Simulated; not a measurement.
A starting guess for CoSi:

```xyz
8
Lattice="4.4380 0.0000 0.0000 0.0000 4.4380 0.0000 0.0000 0.0000 4.4380" Properties=species:S:1:pos:R:3 pbc="T T T"
Co     0.6213     0.6213     0.6213
Co     1.5977     3.8167     2.8403
Co     2.8403     1.5977     3.8167
Co     3.8167     2.8403     1.5977
Si     3.7412     3.7412     3.7412
Si     2.9158     0.6968     1.5222
Si     1.5222     2.9158     0.6968
Si     0.6968     1.5222     2.9158
```

Spin-polarised; directions of the starting spins, atom by atom: ↑ ↑ ↑ ↑ 0 0 0 0.

Q: What pressure and largest force component does PBEsol (plane waves, PAW) find here?

A: -7.2 GPa and 0.13 eV/Å.

Q: Cell and atoms are relaxed under the start's symmetry. What changes?

A: The volume shrinks by 3.5 % and the energy changes by -12 meV/atom; space group P2_13. Structure at the end of this first relaxation, on a coarse k-mesh:
```xyz
8
Lattice="4.3857 0.0000 0.0000 0.0000 4.3857 0.0000 0.0000 0.0000 4.3857" Properties=species:S:1:pos:R:3 pbc="T T T"
Co     0.6388     0.6388     0.6388
Co     1.5540     3.7469     2.8317
Co     2.8317     1.5540     3.7469
Co     3.7469     2.8317     1.5540
Si     3.6987     3.6987     3.6987
Si     2.8799     0.6870     1.5058
Si     1.5058     2.8799     0.6870
Si     0.6870     1.5058     2.8799
```

The PBEsol (later HSE06) relaxation kept the symmetry of its start. The workflow began spin-polarised and lost its moments.

Potentials: the later of the program's two PAW sets.
